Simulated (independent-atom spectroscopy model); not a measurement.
# Data sheet for HoPd from an independent-atom model

Density 10.793 g/cm³ (from a cell in the Crystallography Open Database); formula mass 271 g/mol; mass fractions Ho 60.8 %, Pd 39.2 %.

**Electron mean free paths.** Computed with TPP-2M (inelastic) and free-atom Dirac partial waves (elastic, transport); the effective attenuation length for overlayers is L = λ(1 − 0.738 ω) with albedo ω = λ/(λ + λ_tr). The TPP-2M gap parameter is set to 0, which shortens the paths if the solid is an insulator. Both formulas are extrapolated above 2 keV.

TPP-2M valence count per formula unit: 19; free-electron plasmon energy 25.0 eV.

```
energy (eV)  inelastic λ (nm)  elastic (nm)  transport (nm)  albedo  attenuation length (nm)
        200             0.565         0.366            1.44   0.283                    0.447
        459             0.912         0.566            1.87   0.328                    0.692
        544              1.02         0.614            2.08   0.330                    0.773
        700              1.22         0.692            2.51   0.326                    0.924
       1000              1.58         0.820            3.51   0.310                     1.22
       5000              5.58          1.90            26.1   0.176                     4.86
       8000              8.24          2.51            51.6   0.138                     7.40
      10000              9.94          2.86            71.3   0.122                     9.04
```

**X-ray optical constants.** Calculated from Henke scattering factors for independent atoms, n = 1 − δ + iβ; rough below about 100 eV and near edges. The attenuation length counts photoabsorption alone, and no critical angle is given where β exceeds 0.3 δ.

```
hν (eV)          δ          β  attenuation length (μm)  critical angle (°)
  91.84  6.425e-02  3.541e-02                   0.0303                   –
    372  3.460e-03  3.361e-03                   0.0789                   –
    549  2.874e-03  2.361e-03                   0.0761                   –
 1253.6  6.892e-04  2.242e-04                    0.351                   –
 2984.3  1.803e-04  4.021e-05                    0.822                1.09
   6430  4.280e-05  4.607e-06                     3.33               0.530
 9251.7  2.031e-05  2.932e-06                     3.64               0.365
  16400  6.882e-06  4.109e-07                     14.6               0.213
22162.9  3.729e-06  1.341e-07                     33.2               0.156
```

The total electron density is 2.71 per Å³.

**X-ray fluorescence.** Calculated with the Sherman equation for a thick sample under monochromatic light: primary fluorescence only, ideal detector. Only a fixed set of main lines is modelled (Kα, Kβ; from Sc Lℓ, Lη, Lα, Lβ1-4,6,15, Lγ1-3; from Gd Mα and Mβ, which are rough), and Siegbahn partners within 80 eV are merged at their weighted mean. Lines under 1 keV or 0.3 % are left out.

Conditions: 22.163 keV photons, incidence 45°, take-off 45° from the surface.

```tsv
energy (keV)	assignment	relative intensity	depth (μm)
1.348	Ho Mα1,2	1.5	0.30
1.388	Ho Mβ	0.34	0.17
2.838	Pd Lα1,2	1.7	0.52
2.990	Pd Lβ1	0.67	0.59
3.062	Pd Lβ3,4	0.44	0.62
5.943	Ho Lℓ	3.2	1.8
6.716	Ho Lα1,2	100.0	2.4
6.790	Ho Lη	1.7	2.5
7.471	Ho Lβ4	19.2	3.1
7.526	Ho Lβ1	83.0	3.1
7.635	Ho Lβ6	1.3	3.2
7.653	Ho Lβ3	27.9	3.2
7.910	Ho Lβ2,15	24.6	3.5
8.757	Ho Lγ1	12.3	2.6
9.072	Ho Lγ2,3	8.3	2.3
```

The depth is the 1/e sampling depth of each line in this geometry.
